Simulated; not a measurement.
Task: Each is relaxed and computed with an electronic-structure code at the PBE level (PAW). Which is the only metal?
(A) SiGe, Pmma (Si on 2e, Si on 2f, Ge on 2e, Ge on 2f)
(B) SiRh, P-6m2 (Rh on 1a, Si on 1f)
(C) SiO2, CdI2 type
(D) SiSe2, anatase

Result: B, SiRh, P-6m2 (Rh on 1a, Si on 1f). SiRh: metal; SiSe2: gap 0.31 eV (indirect); SiO2: gap 6.25 eV (indirect); SiGe: gap 0.37 eV (indirect). Constructed cells (a structure type filled with these elements, in neither database checked): SiRh, P-6m2 (Rh on 1a, Si on 1f); SiSe2, anatase; SiO2, CdI2 type. Typed or built starts, not in the databases checked: SiGe, Pmma (Si on 2e, Si on 2f, Ge on 2e, Ge on 2f). Not the usual ambient phase: SiO2, CdI2 type. Weakly bound layers, chains or molecules computed without a dispersion correction, so cells and soft constants are ill determined: SiO2, CdI2 type. All cells were relaxed under the symmetry of their starts (and spin orders); stability against distortions was not tested throughout. Rows with no word on spin ran without spin polarisation. Spin–orbit coupling is left out wherever it is not named.

Potentials: the later of the program's two PAW sets.
